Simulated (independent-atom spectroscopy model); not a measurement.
**YNiGe₃: electron backscattering and penetration**

Material: YNiGe₃, density 6.788 g/cm³ (from a DFT-relaxed cell). Simulated by single-scattering Monte Carlo in a thick homogeneous target (6000 tracks per energy, so values carry statistical noise): Dirac partial-wave elastic cross sections of free atoms and continuous slowing down by the Joy-Luo formula, without straggling or secondary electrons. Tracks are followed down to 3 % of the beam energy or 100 eV, whichever is larger.

Beam tilt 0° from the normal.

```tsv
beam (keV)	backscatter coefficient	mean exit energy / beam energy	depth holding 99 % of tracks (nm)	median deposition depth (nm)	radius holding 90 % of exits (nm)
20	0.32	0.70	1400	420	770
25	0.33	0.70	2000	610	1100
50	0.32	0.70	6400	2000	3600
```

Run: 3.2 s of CPU time on 1 thread of Intel(R) Xeon(R) Processor @ 2.60GHz (shared host), peak memory 0.87 GiB.
